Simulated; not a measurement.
A run. Input:

Input:
```yaml
crystal:
  lattice:
    - [4.8403204293, 2.7945603028, 8.2205248887]
    - [-4.8403204293, 2.7945603028, 8.2205248887]
    - [0.0, -5.5891206057, 8.2205248887]
  atoms:
    - { symbol: La, position: [0.8586620226, 0.8586620226, 0.8586620226] }
    - { symbol: La, position: [0.1413379774, 0.1413379774, 0.1413379774] }
    - { symbol: La, position: [0.6413379774, 0.6413379774, 0.6413379774] }
    - { symbol: La, position: [0.3586620226, 0.3586620226, 0.3586620226] }
    - { symbol: S, position: [0.0310400394, 0.4689599606, 0.75] }
    - { symbol: S, position: [0.9689599606, 0.5310400394, 0.25] }
    - { symbol: S, position: [0.75, 0.0310400394, 0.4689599606] }
    - { symbol: S, position: [0.25, 0.9689599606, 0.5310400394] }
    - { symbol: S, position: [0.4689599606, 0.75, 0.0310400394] }
    - { symbol: S, position: [0.5310400394, 0.25, 0.9689599606] }
    - { symbol: O, position: [0.0039545668, 0.6164868042, 0.7745091249] }
    - { symbol: O, position: [0.9960454332, 0.3835131958, 0.2254908751] }
    - { symbol: O, position: [0.7745091249, 0.0039545668, 0.6164868042] }
    - { symbol: O, position: [0.2254908751, 0.9960454332, 0.3835131958] }
    - { symbol: O, position: [0.6164868042, 0.7745091249, 0.0039545668] }
    - { symbol: O, position: [0.3835131958, 0.2254908751, 0.9960454332] }
    - { symbol: O, position: [0.7254908751, 0.8835131958, 0.4960454332] }
    - { symbol: O, position: [0.2745091249, 0.1164868042, 0.5039545668] }
    - { symbol: O, position: [0.8835131958, 0.4960454332, 0.7254908751] }
    - { symbol: O, position: [0.1164868042, 0.5039545668, 0.2745091249] }
    - { symbol: O, position: [0.4960454332, 0.7254908751, 0.8835131958] }
    - { symbol: O, position: [0.5039545668, 0.2745091249, 0.1164868042] }
    - { symbol: O, position: [0.9439192387, 0.6824470786, 0.1005186859] }
    - { symbol: O, position: [0.0560807613, 0.3175529214, 0.8994813141] }
    - { symbol: O, position: [0.1005186859, 0.9439192387, 0.6824470786] }
    - { symbol: O, position: [0.8994813141, 0.0560807613, 0.3175529214] }
    - { symbol: O, position: [0.6824470786, 0.1005186859, 0.9439192387] }
    - { symbol: O, position: [0.3175529214, 0.8994813141, 0.0560807613] }
    - { symbol: O, position: [0.3994813141, 0.8175529214, 0.5560807613] }
    - { symbol: O, position: [0.6005186859, 0.1824470786, 0.4439192387] }
    - { symbol: O, position: [0.8175529214, 0.5560807613, 0.3994813141] }
    - { symbol: O, position: [0.1824470786, 0.4439192387, 0.6005186859] }
    - { symbol: O, position: [0.5560807613, 0.3994813141, 0.8175529214] }
    - { symbol: O, position: [0.4439192387, 0.6005186859, 0.1824470786] }
kpoints:
  mp_grid: { grid: [4, 4, 4] }
hamiltonian:
  xc: r2scan
  pseudopotentials: { kind: paw }
scf:
  occupations: { method: gaussian, width: 0.01 }
relax:
  f_tol: 0.01
  max_steps: 60
  cell: { stress_tol: 0.015 }
output: { eigenvalues: true }
```

Output (shortened):

```
Pseudopotential: La, paw, valence charge 11
Pseudopotential: S, paw, valence charge 6
Pseudopotential: O, paw, valence charge 6
Functional definition: r2SCAN
Crystal: 34 atoms, lattice volume = 667.173 Å³
Basis set: ecut = 500 eV, 16925 PW (Γ), exchange–correlation on 300×300×300 points (64 copies of the dense FFT grid, shifted against one another)
Bands: 146, of which v1, the nominal top of the filled ones, is band 112 counted from 1 (111 counted from 0)
Symmetry: 12 space group operations
Space group: R-3c (ITA 167), of the structure as read, at distance tolerance 8.7e-5 Å
k-points: 13 of 64
SCF 1 converged in 9 iterations: F = -44155.346930 eV  dr2 = 1.14e-8
relax step   1: F+E_penalty+E_count = -44155.34693016 eV  Δ(F+E_penalty+E_count) = +0.000e0 eV  max|allowed force component| = 3.564e-3 eV/Å  Δτ_max = 0.0000 Å  P = +0.013 GPa  Ω = 667.173 Å³  (9 SCF iters, dr2 threshold 1.00e-7 eV, accepted)
Crystal: 34 atoms, lattice volume = 667.294 Å³
Basis set: ecut = 500 eV, 16937 PW (Γ), exchange–correlation on 300×300×300 points (64 copies of the dense FFT grid, shifted against one another)
SCF 2 converged in 7 iterations: F = -44155.346906 eV  dr2 = 5.46e-10
relax step   2: F+E_penalty+E_count = -44155.34690555 eV  Δ(F+E_penalty+E_count) = +2.461e-5 eV  max|allowed force component| = 2.585e-3 eV/Å  Δτ_max = 0.0010 Å  P = +0.001 GPa  Ω = 667.294 Å³  energy of the carried Pulay correction = -4.189e-5 eV  (7 SCF …
Crystal: 34 atoms, lattice volume = 667.294 Å³
SCF 3 converged in 4 iterations: F = -44155.346919 eV  dr2 = 1.98e-11
relax step   3: F+E_penalty+E_count = -44155.34691868 eV  Δ(F+E_penalty+E_count) = -1.313e-5 eV  max|allowed force component| = 2.591e-3 eV/Å  Δτ_max = 0.0000 Å  P = +0.001 GPa  Ω = 667.294 Å³  stress off target by 2.80e-3 GPa  SCF on the basis re-selected at …
SCF converged after 4 iterations
Stability not checked: this state was not tested for a lower state beside it, because too few of the mixer's solves of this state at the end of the SCF gave a …
Free energy (F): -44155.346919 eV
Harris-Foulkes:  -44155.346919 eV  (|F-HF|=5.82e-11)
Internal energy: -44155.346919 eV  (E = F + TS)
E sigma→0 (E₀):  -44155.346919 eV
Fermi energy:    3.522706 eV
--- Per-component energies (eV) ---
  E_band       = -1870.238080
  E_kinetic    = 5740.161953
  E_local      = -19303.856473  (includes V_loc(G=0)·N_el)
  E_nonlocal   = 1674.623177
  E_hartree    = 7375.047980
  E_xc         = -2843.712115
  E_vxc        = -3772.324495  (∫ρ·V_xc dr)
  E_paw        = -29267.124910  (= ΣΔE_a)
  E_vpaw       = -1197.462996  (= ΣTr[D̂ρ^β])
  E_aug_tail   = 0.024795  (compensation charges beyond the density's cutoff)
  E_vtau       = 238.499794  (kinetic-family band-sum trace: ∫τ·v_τ [+ j·A + Jᵃ·Aᵃ] dr)
  E_ewald      = -7529.360193
  E_core_change = -1.151133  (= ΣΔE_core)
  E_smearing   =  0.000000  (= −TS)
  E_closure    = 0.000000  (closes the sum)
  Σ components = -44155.346919   (vs F -44155.346919, Δ=0.00e0)
--- Forces (eV/Å), atoms counted from 1 ---
  atom   1  La     0.00000000     0.00000000     0.00041402
  atom   2  La     0.00000000     0.00000000    -0.00041402
  atom   3  La     0.00000000     0.00000000    -0.00041402
  atom   4  La     0.00000000     0.00000000     0.00041402
  atom   5  S      0.00029619     0.00000000     0.00000000
  atom   6  S     -0.00029619     0.00000000     0.00000000
  atom   7  S     -0.00014810     0.00025651     0.00000000
  atom   8  S      0.00014810    -0.00025651     0.00000000
  atom   9  S     -0.00014810    -0.00025651     0.00000000
  atom  10  S      0.00014810     0.00025651     0.00000000
  atom  11  O     -0.00096888    -0.00024772     0.00243301
  atom  12  O      0.00096888     0.00024772    -0.00243301
  atom  13  O      0.00069897    -0.00071522     0.00243301
  atom  14  O     -0.00069897     0.00071522    -0.00243301
  atom  15  O      0.00026991     0.00096293     0.00243301
  atom  16  O     -0.00026991    -0.00096293    -0.00243301
  atom  17  O      0.00026991    -0.00096293    -0.00243301
  atom  18  O     -0.00026991     0.00096293     0.00243301
  atom  19  O     -0.00096888     0.00024772    -0.00243301
  atom  20  O      0.00096888    -0.00024772     0.00243301
  atom  21  O      0.00069897     0.00071522    -0.00243301
  atom  22  O     -0.00069897    -0.00071522     0.00243301
  atom  23  O     -0.00074189     0.00256396    -0.00092065
  atom  24  O      0.00074189    -0.00256396     0.00092065
  atom  25  O     -0.00184951    -0.00192448    -0.00092065
  atom  26  O      0.00184951     0.00192448     0.00092065
  atom  27  O      0.00259140    -0.00063948    -0.00092065
  atom  28  O     -0.00259140     0.00063948     0.00092065
  atom  29  O      0.00259140     0.00063948     0.00092065
  atom  30  O     -0.00259140    -0.00063948    -0.00092065
  atom  31  O     -0.00074189    -0.00256396     0.00092065
  atom  32  O      0.00074189     0.00256396    -0.00092065
  atom  33  O     -0.00184951     0.00192448     0.00092065
  atom  34  O      0.00184951    -0.00192448    -0.00092065
  max |Σ_I F_I| component: 2.17e-18 eV/Å
--- Stress (GPa, compression-positive) ---
       -0.000606       0.000000       0.000000
        0.000000      -0.000606       0.000000
        0.000000       0.000000       0.002799
  P = ⅓ Tr σ = 0.0005 GPa (0.005 kbar)
--- Band table (eV; the first three rows and the last of 13) ---
  k-point 0: bands = ["-30.0386", "-30.0352", "-30.0352", "-30.0345", "-22.9549", "-22.9510", "-22.9510", "-22.9318", "-22.9318", "-22.9109", "-18.8392", "-18.8392", "-18.8294", "-18.8162", "-18.8162", "-18.8075", "-18.8033", "-18.7799", "-18.7799", …
  k-point 1: bands = ["-30.0380", "-30.0356", "-30.0352", "-30.0347", "-22.9555", "-22.9469", "-22.9428", "-22.9346", "-22.9331", "-22.9189", "-18.8334", "-18.8288", "-18.8285", "-18.8149", "-18.8083", "-18.8017", "-18.7835", "-18.7804", "-18.7777", …
  k-point 2: bands = ["-30.0367", "-30.0367", "-30.0351", "-30.0351", "-22.9455", "-22.9455", "-22.9387", "-22.9387", "-22.9318", "-22.9318", "-18.8232", "-18.8232", "-18.8172", "-18.8172", "-18.8073", "-18.8073", "-18.7663", "-18.7663", "-18.7544", …
  k-point 12: bands = ["-30.0369", "-30.0369", "-30.0348", "-30.0348", "-22.9415", "-22.9415", "-22.9415", "-22.9415", "-22.9331", "-22.9331", "-18.8186", "-18.8186", "-18.8186", "-18.8186", "-18.8165", "-18.8165", "-18.7507", "-18.7507", "-18.7507", …
--- Relaxed structure (2 steps of the walk, 2 accepted, 1 SCFs on fresh bases) ---
  F+E_penalty+E_count = -44155.34691868 eV   max|allowed force component| = 2.591e-3 eV/Å   (the final SCF, on the basis selected at the relaxed cell)
  cell:  # Å, volume = 667.2935 Å³
    - [4.840441851172517, 2.7946304057545146, 8.22159853257765]
    - [-4.840441851172517, 2.7946304057545146, 8.22159853257765]
    - [0.0, -5.589260811559036, 8.221598532560652]
  atoms:
    - { symbol: La, position: [0.858688976318074, 0.858688976318074, 0.8586889763180738] }
    - { symbol: La, position: [0.141311023681926, 0.141311023681926, 0.14131102368192597] }
    - { symbol: La, position: [0.6413110236819259, 0.6413110236819259, 0.6413110236819258] }
    - { symbol: La, position: [0.35868897631807406, 0.35868897631807406, 0.358688976318074] }
    - { symbol: S, position: [0.030939596394685187, 0.46906040360531487, 0.7499999999999998] }
    - { symbol: S, position: [0.9690604036053148, 0.5309395963946851, 0.25] }
    - { symbol: S, position: [0.75, 0.030939596394685187, 0.46906040360531476] }
    - { symbol: S, position: [0.2500000000000001, 0.9690604036053149, 0.5309395963946851] }
    - { symbol: S, position: [0.46906040360531487, 0.75, 0.030939596394685187] }
    - { symbol: S, position: [0.5309395963946851, 0.2499999999999999, 0.9690604036053145] }
    - { symbol: O, position: [0.0038382483076122575, 0.6165641168722945, 0.774540408739103] }
    - { symbol: O, position: [0.9961617516923879, 0.3834358831277055, 0.22545959126089687] }
    - { symbol: O, position: [0.7745404087391032, 0.0038382483076122575, 0.6165641168722944] }
    - { symbol: O, position: [0.22545959126089682, 0.9961617516923877, 0.3834358831277055] }
    - { symbol: O, position: [0.6165641168722945, 0.7745404087391032, 0.0038382483076123686] }
    - { symbol: O, position: [0.3834358831277054, 0.22545959126089676, 0.9961617516923877] }
    - { symbol: O, position: [0.7254595912608971, 0.8834358831277056, 0.49616175169238796] }
    - { symbol: O, position: [0.2745404087391031, 0.11656411687229448, 0.503838248307612] }
    - { symbol: O, position: [0.8834358831277054, 0.4961617516923877, 0.7254595912608967] }
    - { symbol: O, position: [0.11656411687229448, 0.5038382483076121, 0.2745404087391031] }
    - { symbol: O, position: [0.4961617516923876, 0.7254595912608967, 0.8834358831277054] }
    - { symbol: O, position: [0.5038382483076121, 0.2745404087391031, 0.11656411687229454] }
    - { symbol: O, position: [0.9440321698562564, 0.6823603073625336, 0.10052797609429315] }
    - { symbol: O, position: [0.0559678301437434, 0.3176396926374663, 0.8994720239057066] }
    - { symbol: O, position: [0.10052797609429298, 0.9440321698562565, 0.6823603073625335] }
    - { symbol: O, position: [0.8994720239057068, 0.05596783014374335, 0.31763969263746633] }
    - { symbol: O, position: [0.6823603073625337, 0.10052797609429315, 0.9440321698562564] }
    - { symbol: O, position: [0.3176396926374663, 0.8994720239057069, 0.055967830143743624] }
    - { symbol: O, position: [0.3994720239057068, 0.8176396926374664, 0.5559678301437434] }
    - { symbol: O, position: [0.6005279760942932, 0.18236030736253367, 0.4440321698562565] }
    - { symbol: O, position: [0.8176396926374664, 0.5559678301437434, 0.3994720239057067] }
    - { symbol: O, position: [0.18236030736253372, 0.44403216985625654, 0.6005279760942932] }
    - { symbol: O, position: [0.5559678301437434, 0.39947202390570674, 0.8176396926374663] }
    - { symbol: O, position: [0.44403216985625654, 0.6005279760942933, 0.18236030736253375] }
```

Cost: roughly 16 core-minutes on shared cores.

The workflow started from a Materials Project entry (that database holds measured and hypothetical structures alike); the Crystallography Open Database copy checked does not list it. Its standing as an ambient phase is unchecked. The r²SCAN relaxation kept the symmetry of its start; whether a distortion lowers the energy is not shown. Spin–orbit coupling is left out wherever it is not named.

Potentials: the later of the program's two PAW sets.

The program is a plane-wave DFT code.
